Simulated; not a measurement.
The relaxed structure here is a generated cell of TiC: the first start was made by placing the elements on the sites of a structure type, and the end was not matched to a known phase here, so it may be hypothetical. Known forms of TiC include space group No. 225.

The end point of a relaxation of TiC. Space group P6₃/mmc (No. 194), NiAs type. Calculation: PBEsol (plane waves to 420 eV, PAW, scalar-relativistic).

```cif
data_C2Ti2
_chemical_formula_sum 'Ti2 C2'
_space_group_name_H-M_alt 'P 1'
_space_group_IT_number 1
_cell_length_a 3.01144
_cell_length_b 3.01144
_cell_length_c 5.34194
_cell_angle_alpha 90.000
_cell_angle_beta 90.000
_cell_angle_gamma 120.000
loop_
_space_group_symop_operation_xyz
  'x, y, z'
loop_
_atom_site_label
_atom_site_type_symbol
_atom_site_fract_x
_atom_site_fract_y
_atom_site_fract_z
_atom_site_occupancy
Ti1 Ti 0.00000 0.00000 0.00000 1
Ti2 Ti 0.00000 0.00000 0.50000 1
C1 C 0.33333 0.66667 0.25000 1
C2 C 0.66667 0.33333 0.75000 1
```

```json
{
  "volume_per_atom": "10.49 Å³",
  "band_gap": "no gap (metallic)",
  "Density of states at the Fermi level": "about 0.25 states/eV/atom (0.05 eV Fermi–Dirac broadening, 18×18×9 k-mesh)",
  "shortest_distances": "C–Ti 2.19 Å; Ti–Ti 2.67 Å; C–C 3.01 Å",
  "k-mesh": "18×18×9"
}
```

Band energies at high-symmetry points (eV from the Fermi level; labels of this space group; no spin-orbit coupling), from −5 eV up to 1.1 eV:

```tsv
point	energies
Γ	-2.19 -2.19 -1.11
M	-3.48 -2.46 -2.34 -1.31 -1.00 0.57
K	-4.08 -4.08 -3.73 -2.45 -2.45 -0.47
A	-2.87 -2.87 -1.11 -1.11 -1.11 -1.11
L	-4.52 -4.52 -1.99 -1.99 -1.37 -1.37 0.67 0.67
H	-4.05 -4.05 -2.48 -2.48 -2.21 -2.21
```

No spin polarisation in the result.

The run could not lose the symmetry of its start; a randomly shaken copy of 8 atoms returns to this structure.

All atoms sit on sites fixed by symmetry, so only the cell could relax.
